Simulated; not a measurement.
Input and command of a calculation (plane waves; scalar-relativistic PAW potentials unless the input names others):

```yaml
crystal:
  lattice:
    - [3.2235, 0.0, 0.0]
    - [0.0, 3.2235, 0.0]
    - [0.0, 0.0, 3.2235]
  atoms:
    - { symbol: F, position: [0.0, 0.0, 0.0] }
    - { symbol: O, position: [0.5, 0.5, 0.5] }
    - { symbol: In, position: [0.5, 0.5, 0.0] }
    - { symbol: In, position: [0.5, 0.0, 0.5] }
    - { symbol: In, position: [0.0, 0.5, 0.5] }
basis:
  ecutwfc: 420
kpoints:
  mp_grid: { grid: [8, 8, 8] }
hamiltonian:
  xc: pbesol
scf:
  occupations: { method: fermi_dirac, width: 0.15 }
  max_iter: 75
output:
  forces: true
  eigenvalues: true
  stress: true
```

```bash
dft run input.yaml --threads 1 --pin off --max-ram 2560MiB --backend cpu --events-out ev --progress --plain --runs-dir out
```

Abridged log:
```
Pseudopotentials: kind: paw
Pseudopotential: F, paw, valence charge 7, recommended cutoff 420 eV (normal)
Pseudopotential: O, paw, valence charge 6, recommended cutoff 420 eV (normal)
Pseudopotential: In, paw, valence charge 13, recommended cutoff 420 eV (normal)
Functional definition: PBEsol
Crystal: 5 atoms, lattice volume = 33.495 Å³
Basis set: ecut = 420 eV, 691 PW (Γ), exchange–correlation on 48×48×48 points (8 copies of the dense FFT grid, shifted against one another)
Bands: 32, of which v1, the nominal top of the filled ones, is band 26 counted from 1 (25 counted from 0)
Symmetry: 48 space group operations
Space group: Pm-3m (ITA 221), of the structure as read, at distance tolerance 3.2e-5 Å
k-points: 35 of 512
Initial density: superposition of atomic densities (neutral atoms: chi_scale 0, normalization atom), corrected by the library's trained network
Initial wavefunctions: pseudopotential atomic-orbital guess
Functional: x = pbesol(κ = 0.804, μ = 0.12345679), c = pbesol(β = 0.046)
SCF iter   1: F=—  HF=-17867.605937 eV  |F-HF|=—  |Δ(HF+E_count)|=         —  Δρ=4.87e-2  dr2=5.80e-1  ethr=1.77e-3  ⟨swp⟩=16.8  Hψ=9138  notcnv=0  defer=2
SCF iter   2: F=—  HF=-17867.436603 eV  |F-HF|=—  |Δ(HF+E_count)|=   1.69e-1  Δρ=2.99e-2  dr2=1.82e-1  ethr=1.12e-3  ⟨swp⟩=2.9  Hψ=1800  notcnv=0  defer=1
SCF iter   3: F=—  HF=-17867.368499 eV  |F-HF|=—  |Δ(HF+E_count)|=   6.81e-2  Δρ=5.26e-3  dr2=5.80e-3  ethr=3.50e-4  ⟨swp⟩=3.3  Hψ=2348  notcnv=0
SCF iter   4: F=—  HF=-17867.368482 eV  |F-HF|=—  |Δ(HF+E_count)|=   1.72e-5  Δρ=2.14e-3  dr2=5.90e-4  ethr=1.12e-5  ⟨swp⟩=5.6  Hψ=2698  notcnv=0
SCF iter   5: F=—  HF=-17867.368414 eV  |F-HF|=—  |Δ(HF+E_count)|=   6.81e-5  Δρ=4.46e-4  dr2=7.13e-5  ethr=1.13e-6  ⟨swp⟩=4.5  Hψ=2440  notcnv=0
SCF iter   6: F=—  HF=-17867.369162 eV  |F-HF|=—  |Δ(HF+E_count)|=   7.48e-4  Δρ=2.28e-4  dr2=7.74e-6  ethr=1.37e-7  ⟨swp⟩=4.9  Hψ=2739  notcnv=0
SCF iter   7: F=—  HF=-17867.369161 eV  |F-HF|=—  |Δ(HF+E_count)|=   1.24e-6  Δρ=4.10e-5  dr2=1.04e-6  ethr=1.49e-8  ⟨swp⟩=5.2  Hψ=2621  notcnv=0
SCF iter   8: F=-17867.369161 eV  HF=-17867.369161 eV  |F-HF|=2.65e-8  |Δ(HF+E_count)|=   9.69e-8  Δρ=1.14e-5  dr2=2.79e-8  ethr=1.92e-10  ⟨swp⟩=29.7  Hψ=13559  notcnv=0
SCF 1 converged in 8 iterations: F = -17867.369161 eV  dr2 = 2.79e-8
SCF converged after 8 iterations
Free energy (F): -17867.369161 eV
Harris-Foulkes:  -17867.369161 eV  (|F-HF|=2.65e-8)
Internal energy: -17867.196877 eV  (E = F + TS)
E sigma→0 (E₀):  -17867.283019 eV
Entropy (-TS):   -0.172284 eV (-34.457 meV/atom)
Fermi energy:    36.350318 eV
--- Forces (eV/Å), atoms counted from 1 ---
  atom   1  F      0.00000000     0.00000000     0.00000000
  atom   2  O      0.00000000     0.00000000     0.00000000
  atom   3  In     0.00000000     0.00000000     0.00000000
  atom   4  In     0.00000000     0.00000000     0.00000000
  atom   5  In     0.00000000     0.00000000     0.00000000
--- Stress (GPa, compression-positive) ---
      869.848131       0.000000       0.000000
        0.000000     869.848131       0.000000
        0.000000       0.000000     869.848131
  P = ⅓ Tr σ = 869.8481 GPa (8698.481 kbar)
```

Problem. The run was meant for a cell not far from equilibrium. What should be changed?

Solution. The fault is a lattice far too small (lattice vectors times 0.700). Setting it back cures it. The run converged all the same, with an energy at zero smearing 13.4 eV/atom above the reference's, pressure 869.85 GPa, largest force 0.000 eV/Å, no gap on the mesh, so convergence alone doesn't show that an input is right. A reference run of the cell with lattice vectors 4.6050 0.0000 0.0000; 0.0000 4.6050 0.0000; 0.0000 0.0000 4.6050 Å and the atoms in their places converged with pressure 6.98 GPa, largest force 0.000 eV/Å, no gap on the mesh.

It took 9.1 s on 1 thread of Arm Neoverse N1 (shared host), peak memory 0.36 GiB.